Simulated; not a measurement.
An elastic tensor (GPa, Voigt order, standard axes) from plane-wave PAW PBEsol:

```
 110  49.2  49.2   0.0   0.0   0.0
49.2   110  49.2   0.0   0.0   0.0
49.2  49.2   110   0.0   0.0   0.0
 0.0   0.0   0.0  55.0   0.0   0.0
 0.0   0.0   0.0   0.0  55.0   0.0
 0.0   0.0   0.0   0.0   0.0  55.0
```

Which compound is it?
A) CoP, CsCl type
B) BRu, CsCl type
C) BAs, rock salt
D) GaAs, zinc blende

D, GaAs, zinc blende

Space group F-43m (zinc blende). Symmetry was held in the PBEsol relaxation.

Potentials: the earlier of the program's two PAW sets. The files were generated under PBE; for other functionals the program regenerates the frozen cores, and for LDA and PBEsol the local potential too.
